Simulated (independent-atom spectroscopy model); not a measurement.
# Microprobe k-ratios of Ti₆O

Material: Ti₆O, density 4.664 g/cm³ (from a cell in the Crystallography Open Database). Simulated microprobe data: single-scattering Monte Carlo (8000 tracks, Dirac elastic cross sections, Joy-Luo stopping), k-ratios against notional pure-element standards, absorption on the way out, no fluorescence or Coster-Kronig feeding. H to Be give no line. Absorption of lines under 1 keV comes from tables that are poor there, so their k-ratios are uncertain by tens of per cent; lines near an edge of the matrix are ill-defined too.

Beam 15 keV at normal incidence, take-off angle 40°.

| line | mass share (%) | k-ratio | k / mass fraction | escaping fraction | mean depth (nm) |
| --- | --- | --- | --- | --- | --- |
| Ti Kα | 94.7 | 0.936 | 0.99 | 0.98 | 320 |
| O Kα | 5.3 | 0.00709 | 0.13 | 0.07 | 420 |

Run: 0.79 s of CPU time on 1 thread of Intel(R) Xeon(R) Processor @ 2.60GHz (shared host), peak memory 0.87 GiB. The time includes the standards where they had not yet been cached.
